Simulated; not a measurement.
**Calculated Br-81 nuclear quadrupole resonance for RbCaBr3**

Cell: a Materials Project structure (computed, not necessarily an observed phase).

```cif
data_RbCaBr3
_symmetry_space_group_name_H-M 'Pnma'
_symmetry_Int_Tables_number 62
_cell_length_a 9.6926
_cell_length_b 4.3779
_cell_length_c 16.0947
_cell_angle_alpha 90.000
_cell_angle_beta 90.000
_cell_angle_gamma 90.000
loop_
_atom_site_label
_atom_site_type_symbol
_atom_site_symmetry_multiplicity
_atom_site_Wyckoff_symbol
_atom_site_fract_x
_atom_site_fract_y
_atom_site_fract_z
Rb Rb 4 c 0.0705 0.2500 0.1782
Ca Ca 4 c 0.1696 0.7500 0.4445
Br9 Br 4 c 0.3348 0.2500 0.5096
Br13 Br 4 c 0.0194 0.7500 0.6030
Br17 Br 4 c 0.2925 0.7500 0.2864
```

One atom of each set is listed.

Level of theory: DFT, r2SCAN, plane waves and PAW, scalar-relativistic, 500 eV cutoff, Γ-centred 3×6×2 k-points, Fermi–Dirac smearing 0.02 eV.

Br-81: I = 3/2, Q = 257.9 mb (year-2017 value). Static lattice, zero field.

Sites with a gradient: Br9 (4 atoms; 2 Ca at 2.91 Å, angle 98°); Br13 (4 atoms; 3 Ca at 2.94–2.96 Å); Br17 (4 atoms; 1 Ca at 2.81 Å).

(1) The simulated spectrum has lines at 7.10, 13.5, 23.6 MHz. Sort them into the sets that belong together, and say which site each set most likely comes from.

Answers

(1) For I = 3/2 there is one line, ν = (|C_Q|/2)(1 + η²/3)^½. Br9: 23.6 MHz (|C_Q| = 44.8 MHz, η = 0.57). Br13: 7.10 MHz (|C_Q| = 14.2 MHz, η = 0.00). Br17: 13.5 MHz (|C_Q| = 26.8 MHz, η = 0.17).

The sites follow from the calculation. Like point charges on the first shell alone (each adding as 1/d³) would give another order (Br13 < Br9 < Br17): the covalent part of each bond and the atoms beyond the first shell count as well.

Hardware: 1 thread of Arm Neoverse V1 (aarch64; 8 cores open to the job, memory cap 2.5 GiB, no GPU), a shared host with a load of 0.3 a core. Wall time 3.5 min, CPU time 3.5 min, peak memory 2.2 GiB.
